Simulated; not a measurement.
SmC, relaxed from a rocksalt start to space group R-3m (read at 0.02 Å)

Method: PBE, scalar-relativistic; collinear spin; PAW, 420 eV, Γ-centred 12×12×6 mesh, 0.05 eV Gaussian smearing; PAW files: the program's generated set soft_2.

```
CELL_PARAMETERS angstrom
0.00000 2.62464 2.62464
2.62464 0.00000 2.62464
5.13374 5.13374 0.11555
ATOMIC_POSITIONS crystal
Sm 0.50000 0.50000 0.25000
C 0.00000 0.00000 0.00000
Sm 0.50000 0.50000 0.75000
C 0.00000 0.00000 0.50000
```

This is a trial structure made by placing the elements on a prototype's sites, so it needn't be the stable form.

Magnetic state: antiferromagnetic, site spin moments Sm 5.14, -5.14 μB.

Which orbitals carry the states at the Fermi level, and how many states are there?

Within 0.1 eV of it: Sm 4f 74 %, C 2p 16 %, Sm 5d 9 % (shares among the projected shells; no valence p shell of Sm is among them). The Fermi level sits on a steep edge: the density of states is 15.3, 12.0 and 8.9 states/eV per cell at −0.1, 0 and +0.1 eV.

Density of states (tetrahedra, averaged over 0.4 eV; states/eV per cell of 4 atoms; energy in eV from the Fermi level; projections on Löwdin-orthogonalised atomic orbitals, summed over sites):

```
    E  total  Sm 4f up  Sm 4f down  C 2p  Sm 5d up  Sm 5d down
-2.85    0.3       0.0         0.0   0.1       0.1         0.1
-2.45    1.1       0.0         0.0   0.5       0.2         0.2
-2.05    2.6       0.1         0.1   1.2       0.4         0.4
-1.65    2.7       0.2         0.2   1.4       0.3         0.3
-1.25    3.5       0.3         0.3   1.8       0.4         0.4
-0.85   10.9       2.4         2.4   3.9       0.9         0.9
-0.45   17.6       6.5         6.5   3.0       0.7         0.7
-0.05   15.3       5.6         5.6   2.5       0.7         0.7
 0.35    6.6       1.8         1.8   1.5       0.7         0.7
 0.75    3.4       0.6         0.6   1.4       0.3         0.3
 1.15    1.1       0.2         0.2   0.6       0.1         0.1
 1.55    0.5       0.1         0.1   0.2       0.1         0.1
 1.95    0.8       0.1         0.1   0.2       0.2         0.2
 2.35    1.5       0.3         0.3   0.2       0.4         0.4
 2.75    2.8       0.8         0.8   0.2       0.4         0.4
 3.15   10.2       4.5         4.5   0.2       0.5         0.5
 3.55   18.2       8.6         8.6   0.3       0.4         0.4
 3.95    4.7       1.7         1.7   0.5       0.4         0.4
 4.35    2.4       0.4         0.4   0.4       0.5         0.5
 4.75    2.4       0.3         0.3   0.5       0.6         0.6
 5.15    2.3       0.1         0.1   0.4       0.7         0.7
```

Without a U the open 4f shell is pinned at the Fermi level, an artefact: in the real crystal it splits into occupied and empty levels away from it, and its large orbital moment is missing here. Scalar-relativistic only: spin–orbit splittings of the heavy atoms' levels are missing. The run wasn't fully tested for a lower electronic state. Site moments are of spin, integrated over atomic spheres.

The state of the open shells isn't shown to be the lowest, and forces and pressures are less sure for it.

Time and hardware: the run behind this (4 atoms in its input, 2 SCF iterations) needed 53 s of wall time on 2 threads of Arm Neoverse V2, with a peak memory of 1.1 GiB. The command was `dft run input.yaml --threads 2 --pin off --max-ram 2662MiB --backend cpu --events-out ev --progress --plain --runs-dir out`. The host was shared with other jobs. The program was a development build.
